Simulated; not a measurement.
Ba:
```yaml
crystal:
  lattice:
    - [0.00000, 3.57551, 3.58885]
    - [2.53714, 0.00000, 3.58885]
    - [2.53714, 3.57551, 0.00000]
  atoms:
    - { symbol: Ba, position: [0.50000, 0.50000, 0.50000] }
```

Relaxed with r²SCAN. Special points in fractions of this cell's reciprocal vectors: Γ (0.000, 0.000, 0.000); Y (0.500, 0.000, 0.500); C0 (0.500, 0.249, 0.749); A0 (0.500, 0.751, 0.251); Z (0.500, 0.500, 0.000); B0 (0.998, 0.500, 0.498); D0 (0.002, 0.500, 0.502); T (0.000, 0.500, 0.500); G0 (0.002, 0.502, 0.500); H0 (0.998, 0.498, 0.500); L (0.500, 0.500, 0.500).

Question: List the band energies nearest the Fermi level at these points for r²SCAN in a plane-wave PAW code.

Answer: In eV from the Fermi level; about four levels below and three above (degenerate sets whole), none deeper than 8.9 eV; points with the same levels are listed once.

| k | below | above |
|---|---|---|
| Γ | -2.83 | 2.10 2.12 2.13 |
| Y | -0.83 | 0.90 1.13 3.46 |
| C0 | – | 0.55 0.56 0.57 |
| Z | -0.83 | 0.90 1.10 3.48 |
| B0 | -0.56 -0.55 | 4.24 4.24 4.26 |
| L | -0.83 | 0.91 1.11 3.46 |

Space group Fmmm (nearly bcc (W type)). The cell lies within 0.08 Å of space group Im-3m (bcc (W type)), so the lower symmetry may be a remainder of the relaxation. The r²SCAN relaxation kept the symmetry of its start. Scalar-relativistic: spin–orbit coupling is off unless named, which matters more the heavier the elements.

Potentials: the later of the program's two PAW sets.
